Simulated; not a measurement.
EuAg5:
```yaml
crystal:
  lattice:
    - [5.63590, 0.00000, 0.00000]
    - [-2.81795, 4.88083, 0.00000]
    - [0.00000, 0.00000, 4.62652]
  atoms:
    - { symbol: Eu, position: [0.00000, 0.00000, 0.00000] }
    - { symbol: Ag, position: [0.33333, 0.66667, 0.00000] }
    - { symbol: Ag, position: [0.66667, 0.33333, 0.00000] }
    - { symbol: Ag, position: [0.50000, 0.00000, 0.50000] }
    - { symbol: Ag, position: [0.50000, 0.50000, 0.50000] }
    - { symbol: Ag, position: [0.00000, 0.50000, 0.50000] }
```

Relaxed with r²SCAN. Special points in fractions of this cell's reciprocal vectors: Γ (0.000, 0.000, 0.000); M (0.500, 0.000, 0.000); K (0.333, 0.333, 0.000); A (0.000, 0.000, 0.500); L (0.500, 0.000, 0.500); H (0.333, 0.333, 0.500).

### Question
List the band energies nearest the Fermi level at these points for r²SCAN (plane waves, PAW).

### Answer
In eV from the Fermi level; about four levels below and three above (degenerate sets whole), none deeper than 8.9 eV; points with the same levels are listed once.

```csv
k,below,above
Γ ↑,-0.42 -0.42 -0.37 -0.37 -0.35,0.16 0.16 0.18
M ↑,-0.38 -0.38 -0.36 -0.35 -0.04,1.18 1.87 2.32
K ↑,-0.37 -0.37 -0.35 -0.34,1.22 1.95 1.95
A ↑,-0.35 -0.35 -0.34 -0.16 -0.16,0.41 0.57 0.57
L ↑,-0.38 -0.37 -0.34 -0.34,0.89 1.27 1.30
H ↑,-0.34 -0.34 -0.10 -0.06,3.05 3.05 3.25 3.25
Γ ↓,-3.31 -3.31 -3.18 -0.34,0.53 0.53 0.71
M ↓,-3.98 -3.95 -3.30 -0.28,0.06 1.61 2.64
K ↓,-3.59 -3.59 -3.30 -2.38,1.93 2.45 2.45
A ↓,-3.76 -3.29 -3.29 -3.18,0.30 0.30 0.39
L ↓,-3.27 -2.12 -2.10 -1.52,1.29 1.45 1.52
H ↓,-2.75 -2.75 -1.48 -1.48,0.09 0.19 3.85 3.85
```

Space group P6/mmm. The first step of the workflow began from a Materials Project structure, measured or hypothetical; the Crystallography Open Database files this formula in space group No. 191, but the cells were not matched. Its standing as an ambient phase is unchecked. The cell was relaxed with r²SCAN under the symmetry of its start; its stability against distortions is not shown here. The run started spin-polarised, with a moment on Eu. Spin order of the final state: ferromagnetic, the only order run, not a proven ground state. Caveat: open 4f shells can settle in a state that is not the lowest. Other orbital occupations within this spin state were not tried. No Hubbard U is applied. Spin–orbit coupling is left out wherever it is not named.

Potentials: the later of the program's two PAW sets.
